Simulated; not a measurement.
SiRu (CsCl type, space group No. 221) at seven volumes, r²SCAN (plane waves, PAW), scaled uniformly. One row is withheld.

```
V (Å³/atom)  P (GPa)
-----------  -------
11.246         33.07
11.617         20.20
11.988          9.24
12.359          0.00
12.729         -7.72
13.100             ?
13.471        -19.69
```

**Question.** Fit the shown pressures and predict the withheld one.

**Answer.** P = (3/2)B₀(x^(7/2) − x^(5/2))[1 + (3/4)(B′ − 4)(x − 1)] with x = (V₀/V)^(2/3). Least squares on the six rows gives V₀ = 12.361 Å³/atom, B₀ = 280 GPa, B′ = 4.70. At V = 13.100, x = 0.9620 and P = -14.19 GPa. The run itself gave -14.20 GPa.

Space group Pm-3m (CsCl type). A made-up cell: these elements were put on the sites of a structure type; the Crystallography Open Database copy checked does not list it. Its standing as an ambient phase is unchecked. The r²SCAN relaxation kept the symmetry of its start; its stability against distortions is not shown here. No spin polarisation was allowed.

Potentials: the later of the program's two PAW sets.
